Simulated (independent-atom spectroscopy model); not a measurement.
X-ray reflectivity of ZnO / IrO₂ / Al₂O₃

Simulated: specular X-ray reflectivity by Parratt recursion with Névot-Croce roughness and Henke factors; no beam divergence or background; θ is the grazing angle of incidence, not 2θ. Photon energy 10000 eV; layers from the top.

```
layer  density (g/cm³)  thickness (nm)  roughness of its top (nm)
  ZnO             4.79            30.5                       0.94
 IrO₂            11.49            3.04                       0.85
Al₂O₃             3.95       substrate                       0.96
```

(θ (°), log₁₀ R): (0.070, -0.03), (0.090, -0.04), (0.110, -0.05), (0.130, -0.06), (0.150, -0.08), (0.170, -0.10), (0.190, -0.12), (0.210, -0.17), (0.230, -0.28), (0.250, -0.71), (0.270, -0.76), (0.290, -0.93), (0.310, -2.58), (0.330, -1.27), (0.350, -1.10), (0.370, -1.50), (0.390, -2.88), (0.410, -1.70), (0.430, -1.45), (0.450, -1.63), (0.470, -2.26), (0.490, -2.48), (0.510, -1.93), (0.530, -1.84), (0.550, -2.07), (0.570, -2.65), (0.590, -2.73), (0.610, -2.31), (0.630, -2.24), (0.650, -2.45), (0.670, -2.97), (0.690, -3.18), (0.710, -2.78), (0.730, -2.67), (0.750, -2.83), (0.770, -3.29), (0.790, -3.74), (0.810, -3.35), (0.830, -3.16), (0.850, -3.25), (0.870, -3.63), (0.890, -4.33), (0.910, -4.08), (0.930, -3.75), (0.950, -3.74), (0.970, -4.02), (0.990, -4.72), (1.010, -5.20), (1.030, -4.51), (1.050, -4.35)

The reflectivity stays below one half from 0.25° on. Away from its ends the grid shows 8 minima deeper than 0.02 in log₁₀ R, and log₁₀ R is -4.4 at 1.05°.
